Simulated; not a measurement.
Mn3Ga:
```yaml
crystal:
  lattice:
    - [0.00000, 2.85164, 2.85164]
    - [2.85164, 0.00000, 2.85164]
    - [2.85164, 2.85164, 0.00000]
  atoms:
    - { symbol: Mn, position: [0.75000, 0.75000, 0.75000] }
    - { symbol: Mn, position: [0.25000, 0.25000, 0.25000] }
    - { symbol: Mn, position: [0.50000, 0.50000, 0.50000] }
    - { symbol: Ga, position: [0.00000, 0.00000, 0.00000] }
```
The run is spin-polarised; directions of the spins, atom by atom: ↑ ↑ ↓ 0.

Relaxed with PBEsol. Special points in fractions of this cell's reciprocal vectors: Γ (0.000, 0.000, 0.000); X (0.500, 0.000, 0.500); U (0.625, 0.250, 0.625); K (0.375, 0.375, 0.750); L (0.500, 0.500, 0.500); W (0.500, 0.250, 0.750).

Question: List the band energies nearest the Fermi level at these points for plane-wave PAW PBEsol.

Answer: In eV from the Fermi level; about four levels below and three above (degenerate sets whole), none deeper than 8.9 eV; points with the same levels are listed once.

```
k                                  below                     above
---  -----------------------------------  ------------------------
Γ ↑        -3.20 -3.20 -1.46 -1.46 -1.46            0.26 0.26 0.26
X ↑        -1.93 -1.93 -0.80 -0.80 -0.40            0.52 0.60 0.79
U ↑              -1.63 -1.28 -1.12 -0.77            0.81 0.86 1.07
L ↑        -1.88 -1.88 -1.14 -1.14 -1.01       0.91 0.91 1.52 1.52
W ↑              -1.52 -1.52 -0.94 -0.74       0.97 0.97 1.20 1.20
Γ ↓  -2.96 -2.96 -2.96 -2.56 -2.56 -2.56  0.01 0.01 1.23 1.23 1.23
X ↓          -1.50 -1.50 -0.73 0.00 0.00       0.29 1.03 1.27 1.27
U ↓              -0.66 -0.53 -0.39 -0.24            0.49 0.76 1.31
L ↓              -1.17 -1.17 -0.06 -0.06            0.04 0.04 0.05
W ↓               -1.14 -0.77 -0.77 0.00       0.03 0.64 0.69 0.69
```

Space group Fm-3m. The workflow started from a Materials Project entry (that database holds measured and hypothetical structures alike); the Crystallography Open Database copy checked does not list it. With Mn and Ga taken as one species the cell has the higher symmetry Im-3m, so it may be an ordered model of a mixed-site phase. Whether it is the stable phase at ambient conditions was not checked. The PBEsol relaxation kept the symmetry of its start; its stability against distortions is not shown here. Spin order of the final state: ferrimagnetic with nearly cancelling moments (two equivalent Mn against the third), chosen from 3 collinear starts compared on coarse meshes (ties went to the first, and starts can fall back to one state), not a proven ground state. Scalar-relativistic: spin–orbit coupling is off unless named, which matters more the heavier the elements.

Potentials: the later of the program's two PAW sets.
